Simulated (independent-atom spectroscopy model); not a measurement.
Calculated for a thin film: kinematic factor at the mean atomic weight, Rutherford cross section in the laboratory frame with L'Ecuyer screening, area = atoms × cross section. Energy loss, isotope splitting and nuclear resonances are left out, resolution is ideal, and atoms about as light as the ion give no peak. Conditions: 3 MeV ⁷Li ions, scattering angle 165°.

Problem. Which composition gives this spectrum?

```csv
energy (keV),relative intensity
471,1.3
2413,20.5
2538,32.7
2629,100.0
```

In this model the signal per atom, relative to the largest, is 0.00626 for the peak at 471, 0.410 for the peak at 2413, 0.654 for the peak at 2538, 1.00 for the peak at 2629.

A. Ho₂Bi₃IO₂
B. Ho₂Bi₄IO₅
C. HoBi₂IO₄
D. Ho₂Bi₄IO₈

Solution. C. Assignments: 471 O, 2413 I, 2538 Ho, 2629 Bi. Intensity over signal per atom gives O 1.3/0.00626 ≈ 200, I 20.5/0.410 ≈ 50, Ho 32.7/0.654 ≈ 50, Bi 100.0/1.00 ≈ 100, in the ratio 4 : 1 : 1 : 2.
